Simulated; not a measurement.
SiO₂ in space group Fd-3m (No. 227; Si on 8a, O on 16c), PBE in a plane-wave PAW code. The conduction-band minimum lies at Γ, with 1 equivalent valley. Second derivatives d²E/dk² of the lowest band at one valley (eV·Å²), along Cartesian directions:

```csv
direction,d²E/dk²
[100],13.07
[010],13.07
[001],13.07
[110],13.07
[101],13.07
[011],13.07
```

Question: Find the principal effective masses, the density-of-states mass and the conductivity mass.

Answer: Off-diagonal terms follow from H_xy = H[110] − (H_xx + H_yy)/2, and m*/mₑ = 7.620 eV·Å² over each eigenvalue: 0.58, 0.58, 0.58. One valley's DOS mass (m₁m₂m₃)^(1/3) = 0.58, conductivity mass 3/(Σ 1/mᵢ) = 0.58 mₑ.

Question: What effective density of states Nc follows at 300 K for parabolic valleys?

Answer: Nc = 2.509e19 × 1 × (0.58)^(3/2) ≈ 1.1e19 cm⁻³.

This is a known high-temperature phase of the composition, computed here at zero pressure and temperature. The cell was relaxed with PBE under the symmetry of its start. At this level the phase is dynamically unstable (imaginary phonons).

Potentials: the later of the program's two PAW sets.

Edges and masses are those of Kohn–Sham bands, whose gap is no quasiparticle gap.
